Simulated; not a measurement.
A distorted cell of hypothetical Rh (diamond):

```yaml
crystal:
  lattice:
    - [0.00000, 5.43306, 5.43306]
    - [2.71653, 2.71653, 5.43306]
    - [2.71653, 2.71653, 0.00000]
  atoms:
    - { symbol: Rh, position: [0.97840, 0.77160, 0.73548] }
    - { symbol: Rh, position: [0.52160, 0.72840, 0.76452] }
    - { symbol: Rh, position: [0.97840, 0.52160, 0.51452] }
    - { symbol: Rh, position: [0.52160, 0.47840, 0.48548] }
```

These are PBEsol (plane waves to 420 eV, PAW, scalar-relativistic) values and carry that method's errors. k mesh 15×15×15 (Γ-centred), Fermi-Dirac smearing 0.05 eV. Compression counts positive. With partly filled bands, energies and forces of such displacements shift with the k mesh and the smearing. Rh is run without spin polarisation. Rh was placed on the diamond prototype; in this space group it isn't among the measured cells at hand, so it is a hypothetical phase, unless it forms under other conditions; the measured ambient cells at hand have space group No. 225. Rh was relaxed with its symmetry unable to fall.

### Question
What forces act on the atoms (eV/Å, Cartesian)?

### Answer
```json
[
 {"atom": "Rh1", "Fx": "-0.452", "Fy": "2.160", "Fz": "-0.224"},
 {"atom": "Rh2", "Fx": "0.452", "Fy": "-2.160", "Fz": "-0.224"},
 {"atom": "Rh3", "Fx": "-2.160", "Fy": "0.452", "Fz": "0.224"},
 {"atom": "Rh4", "Fx": "2.160", "Fy": "-0.452", "Fz": "0.224"}
]
```

### Question
What is the stress tensor (GPa)?

### Answer
```
    2.7     -0.8      0.0
   -0.8      2.7      0.0
    0.0      0.0      4.9
```
The pressure, a third of the trace, is 3.4 GPa.

(For displaced atoms, the force is minus the slope of the energy, and its curvature is a force constant, which sets phonon frequencies.)
